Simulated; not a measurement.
In$_{2}$Au:
```cif
data_Au4In8
_chemical_formula_sum 'In8 Au4'
_space_group_name_H-M_alt 'Fm-3m'
_space_group_IT_number 225
_space_group_name_Hall '-F 4 2 3'
_cell_length_a 6.53584
_cell_length_b 6.53584
_cell_length_c 6.53584
_cell_angle_alpha 90.000
_cell_angle_beta 90.000
_cell_angle_gamma 90.000
loop_
_atom_site_label
_atom_site_type_symbol
_atom_site_symmetry_multiplicity
_atom_site_Wyckoff_symbol
_atom_site_fract_x
_atom_site_fract_y
_atom_site_fract_z
_atom_site_occupancy
In1 In 8 c 0.25000 0.25000 0.25000 1
Au1 Au 4 a 0.00000 0.00000 0.00000 1
```
(The calculation used a cell of 3 atoms; values per cell refer to that cell.)

Relaxed with PBEsol.

Task: Decompose the optical modes at the zone centre into irreducible representations, and say which are infrared and Raman allowed.

Result: Point group m-3m: Γ_opt = T1u + T2g. Infrared: T1u. Raman: T2g.

Task: Assign frequencies (DFPT, plane-wave PAW PBEsol).

Result: T2g 117, T1u 121 cm⁻¹.

The first step of the workflow began from a Materials Project structure, measured or hypothetical; the Crystallography Open Database files this formula in space group No. 225, but the cells were not matched. Its standing as an ambient phase is unchecked. Symmetry was held in the PBEsol relaxation; of distortions, only those at the zone centre were tested. As this level gives no gap, phonon frequencies hold no LO–TO term and depend on the k-mesh and smearing (Fermi–Dirac, 0.1 eV here). Scalar-relativistic: spin–orbit coupling is off unless named, which matters more the heavier the elements.

Potentials: the later of the program's two PAW sets.
